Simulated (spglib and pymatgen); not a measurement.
# ZnNi in Pm-3m

Space group Pm-3m (No. 221); a = 2.889 Å, b = 2.889 Å, c = 2.889 Å, α = 90.00°, β = 90.00°, γ = 90.00°

```
atom  site  symmetry       x       y       z
----  ----  --------  ------  ------  ------
Zn      1b      m-3m  0.5000  0.5000  0.5000
Ni      1a      m-3m  0.0000  0.0000  0.0000
```

Problem. How many optical modes are there at Γ, of which symmetry, and which show in IR and Raman spectra?

Solution. Point group m-3m, 2 atoms in the primitive cell, 6 modes. Γ = 2T1u. Acoustic: T1u. IR active: T1u. Raman active: none. Silent: none. (Labels as in phonopy's character tables, standard setting.)

Coordinates from mp-1486 of the Materials Project (computed, not measured). Worked out with spglib and pymatgen to 0.01 Å.
